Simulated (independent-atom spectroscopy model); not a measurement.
# X-ray reflectivity of Ta / GaN

Simulated: specular X-ray reflectivity by Parratt recursion with Névot-Croce roughness and Henke factors; no beam divergence or background; θ is the grazing angle of incidence, not 2θ. Photon energy 8047.8 eV; layers from the top.

```
layer  density (g/cm³)  thickness (nm)  roughness of its top (nm)
   Ta            15.28            20.5                       0.61
  GaN             6.15       substrate                       0.77
```

(θ (°), log₁₀ R): (0.100, -0.02), (0.150, -0.02), (0.200, -0.03), (0.250, -0.04), (0.300, -0.06), (0.350, -0.07), (0.400, -0.10), (0.450, -0.16), (0.500, -0.42), (0.550, -0.97), (0.600, -1.04), (0.650, -1.77), (0.700, -1.53), (0.750, -1.66), (0.800, -2.33), (0.850, -2.19), (0.900, -2.08), (0.950, -2.47), (1.000, -2.96), (1.050, -2.61), (1.100, -2.63), (1.150, -3.08), (1.200, -3.39), (1.250, -3.08), (1.300, -3.13), (1.350, -3.56), (1.400, -3.82), (1.450, -3.55), (1.500, -3.59), (1.550, -3.98), (1.600, -4.25), (1.650, -4.02), (1.700, -4.04), (1.750, -4.37), (1.800, -4.67), (1.850, -4.51), (1.900, -4.50), (1.950, -4.77), (2.000, -5.08), (2.050, -5.00), (2.100, -4.96), (2.150, -5.17), (2.200, -5.48), (2.250, -5.49), (2.300, -5.45), (2.350, -5.60), (2.400, -5.89), (2.450, -5.98), (2.500, -5.95), (2.550, -6.06), (2.600, -6.31), (2.650, -6.46), (2.700, -6.46), (2.750, -6.55), (2.800, -6.76), (2.850, -6.94), (2.900, -6.98), (2.950, -7.05), (3.000, -7.23), (3.050, -7.43)

The reflectivity stays below one half from 0.5° on. Away from its ends the grid shows 10 minima deeper than 0.02 in log₁₀ R, and log₁₀ R is -7.4 at 3.05°.
